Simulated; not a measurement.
Formation energy of NiAs-type AcN

Method: PBEsol, scalar-relativistic; no spin polarisation; PAW, 600 eV, Γ-centred 10×10×6 mesh, 0.05 eV Gaussian smearing. The datasets are the program's generated set soft_2.

This is a trial structure made by placing the elements on a prototype's sites, so it needn't be the stable form.

The structure is hexagonal, space group P6_3/mmc (No. 194). The conventional cell has a = 3.750 Å, b = 3.750 Å, c = 6.582 Å, α = 90.00°, β = 90.00°, γ = 120.00°. Around Ac (site symmetry -3m) lie 6 N at 2.72 Å. N (site symmetry -6m2) is surrounded by 6 Ac at 2.72 Å. (Shells end 15 % past the nearest neighbour.)

The elements were computed in their standard states (gases as isolated molecules) with the same datasets, cutoff and functional (metals past bismuth relaxed, though not below 94.5 % of their measured volumes, the rest of the way estimated from pressure and bulk modulus). Absolute energies hang on the potentials; compare differences alone.

Energy of the relaxed cell (4 atoms, smearing extrapolated to zero): -32477.409 eV. Elements, in eV/atom: Ac -15858.377, N -378.478.

Question: What is the formation energy?

Answer: [-32477.409 − (2 × -15858.377 + 2 × -378.478)] / 4 = -0.92 eV/atom, or -89 kJ per mole of atoms.

The value is for 0 K, without zero-point energy and without any correction for the binding of gas molecules. The functional's error in the binding of N₂ enters directly. A negative value shows stability against the elements alone, not against other compounds or structures.

Formal charges Ac³⁺, N³⁻ balance and leave closed shells on every ion, yet the run finds no gap: the anions' valence bands overlap the cations' empty bands by 0.2 eV on the mesh. Semilocal functionals make gaps too small, by up to about 1 eV in such compounds, so the real crystal may have a narrow gap or be a semimetal.

For elements this heavy, spin–orbit coupling would shift levels and gaps; it isn't included here.

Wall time of the runs with 4 atoms in the input, where recorded: PBEsol fixed-volume relaxation (4 runs), 9.4 to 19 s each; PBEsol single point, 22 s. They ran on 4 threads (processor not recorded). Each time covers all that its run computed. The program was a development build.
